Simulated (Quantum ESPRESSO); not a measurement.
Field gradients of LaOF from the PAW reconstruction of the field gradient on a scalar-relativistic PBE ground state (a modified build of Quantum ESPRESSO, JTH datasets). The input of pw.x:

```
&CONTROL
  calculation = 'scf'
  prefix = 'x'
  pseudo_dir = './pseudo'
  outdir = './out'
  tprnfor = .true.
/
&SYSTEM
  ibrav = 0
  nat = 6
  ntyp = 3
  ecutwfc = 60
  ecutrho = 240
  occupations = 'fixed'
  nbnd = 28
/
&ELECTRONS
  conv_thr = 1e-11
/
ATOMIC_SPECIES
La 138.905 La.GGA_PBE-JTH.UPF
O 15.999 O.GGA_PBE-JTH.UPF
F 18.998 F.GGA_PBE-JTH.UPF
CELL_PARAMETERS angstrom
    2.021130032757     1.166899968480     6.725897000000
   -2.021130032757     1.166899968480     6.725897000000
   -0.000000000000    -2.333799936959     6.725897000000
ATOMIC_POSITIONS crystal
La     0.741900000000     0.741900000000     0.741900000000
La     0.258100000000     0.258100000000     0.258100000000
O      0.622707000000     0.622707000000     0.622707000000
O      0.377293000000     0.377293000000     0.377293000000
F      0.870660000000     0.870660000000     0.870660000000
F      0.129340000000     0.129340000000     0.129340000000
K_POINTS automatic
7 7 7 0 0 0
```
The cell comes from the Materials Project (a computed structure). It is LaOF in R-3m; whether this form has been observed was not checked. Stability against distortions was not tested. The run has no spin polarisation.

Vzz is the sum of three terms, each taken along its main axis: the smooth valence density, the ions (nucleus and frozen core) with the augmentation charges of all other spheres, and the all-electron minus smooth density in the atom's own sphere. The split hangs on the datasets.  Cores are frozen. Against all-electron runs on small test molecules, this scheme's |Vzz| missed by −2 to +6 % on O, −6 to +4 % (−29 % in KF) on F. La had no test against all-electron runs. Spin–orbit coupling is left out, a limit on La.

```tsv
site	smooth valence density	ions and other spheres	own sphere	Vzz (a.u.)
La (atoms 1, 2)	0.001	-0.001	…	…
O (atoms 3, 4)	0.036	-0.046	…	…
F (atoms 5, 6)	-0.043	0.057	…	…
```

Problem. Fill in the missing entries.

Solution. 
- La (atoms 1, 2), own sphere: 0.141
- La (atoms 1, 2), Vzz (a.u.): 0.141
- O (atoms 3, 4), own sphere: -0.029
- O (atoms 3, 4), Vzz (a.u.): -0.039
- F (atoms 5, 6), own sphere: 0.064
- F (atoms 5, 6), Vzz (a.u.): 0.078
